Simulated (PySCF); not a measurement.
# Borane–hydrogen sulfide Lewis adduct, H3B–SH2 (H5BS, SMILES B.S): properties at several levels of theory

```csv
quantity,value,level,conditions
dipole moment,3.76 D,"B3LYP/def2-TZVPD, PySCF",[1]
dipole moment,3.79 D,"PBE0/def2-TZVPD, PySCF",[1]
highest occupied level,-8.19 eV,"B3LYP/def2-TZVPD, PySCF",[1]
highest occupied level,-8.37 eV,"PBE0/def2-TZVPD, PySCF",[1]
mean static polarisability,43.2 bohr³,"B3LYP/def2-TZVPD, PySCF",[1]
mean static polarisability,42.9 bohr³,"PBE0/def2-TZVPD, PySCF",[1]
orbital gap,7.28 eV,"B3LYP/def2-TZVPD, PySCF",[1]
orbital gap,7.76 eV,"PBE0/def2-TZVPD, PySCF",[1]
```

[1] gas phase, geometry PBE0-D3(BJ)/def2-TZVP.

Levels differ between rows, so values are not all on one footing.
